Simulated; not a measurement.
# TiSO₅ — quadrupolar parameters

The cell is a measured structure from the Crystallography Open Database (COD), ions relaxed with PBE at fixed cell.

```
Ti S O
1.0
    10.95300    0.00000    0.00000
     0.00000    5.15200    0.00000
     0.00000    0.00000    6.42600
Ti S O
4 4 20
Direct
  0.55465 0.25000 0.66199
  0.94535 0.75000 0.16199
  0.05465 0.25000 0.83801
  0.44535 0.75000 0.33801
  0.84158 0.25000 0.48206
  0.65842 0.75000 0.98206
  0.34158 0.25000 0.01794
  0.15842 0.75000 0.51794
  0.87966 0.48735 0.37280
  0.62034 0.51265 0.87280
  0.37966 0.01265 0.12720
  0.12034 0.98735 0.62720
  0.12034 0.51265 0.62720
  0.37966 0.48735 0.12720
  0.62034 0.98735 0.87280
  0.87966 0.01265 0.37280
  0.70733 0.25000 0.49697
  0.79267 0.75000 0.99697
  0.20733 0.25000 0.00303
  0.29267 0.75000 0.50303
  0.89199 0.25000 0.69566
  0.60801 0.75000 0.19566
  0.39199 0.25000 0.80434
  0.10801 0.75000 0.30434
  0.00000 0.00000 0.00000
  0.50000 0.00000 0.50000
  0.50000 0.50000 0.50000
  0.00000 0.50000 0.00000
```

Sites (sets of like atoms) are named by element and the number of their first atom in this list.

Level of theory: DFT, LDA, plane waves and PAW, scalar-relativistic, 420 eV cutoff, Γ-centred 2×5×4 k-points, Fermi–Dirac smearing 0.02 eV.

V_zz is the principal component of the electric field gradient with the largest magnitude, η = (V_xx − V_yy)/V_zz and C_Q = eQV_zz/h. ν_Q = 3|C_Q|/[2I(2I − 1)].

⁴⁹Ti: I = 7/2, Q = 247.0 mb; S-33: I = 3/2, Q = -69.40 mb; ¹⁷O: I = 5/2, Q = -25.58 mb. Nuclear quadrupole moments: year-2017 set (Pyykkö).

| site | atoms (order as listed) | first shell | C_Q (MHz) | η | ν_Q (MHz) |
| --- | --- | --- | --- | --- | --- |
| Ti | 1, 2, 3, 4 | 6 O at 1.76–2.05 Å | 33.9 | 0.25 | 2.42 |
| S | 5, 6, 7, 8 | 4 O at 1.47–1.48 Å | 0.255 | 0.77 | 0.127 |
| O9 | 9, 10, 11, 12, 13, 14, … | 1 S at 1.47 Å, 1 Ti at 2.05 Å, angle 165° | -8.42 | 0.09 | 1.26 |
| O17 | 17, 18, 19, 20 | 1 S at 1.47 Å, 1 Ti at 1.98 Å, angle 151° | -8.39 | 0.12 | 1.26 |
| O21 | 21, 22, 23, 24 | 1 S at 1.48 Å, 1 Ti at 2.00 Å, angle 139° | -8.20 | 0.20 | 1.23 |
| O25 | 25, 26, 27, 28 | 2 Ti at 1.76 Å, angle 180° | 0.892 | 0.15 | 0.134 |

At O9, O17 and O21 V_zz points along the shorter of its two bonds, to S (within 5°) in each case.

The largest force is 0.5 eV/Å, so the atoms aren't at the calculated equilibrium and relaxing them would move these values.

The run behind this (28 atoms in its input) needed 50 s of wall time on one thread of Intel Xeon 6975P-C (Granite Rapids), with a peak memory of 0.95 GiB. Launch command: `dft run input.yaml --threads 1 --pin off --max-ram 3072MiB --backend cpu --events-out ev --progress --plain --runs-dir out`. The host was shared with other jobs. The program was a development build.
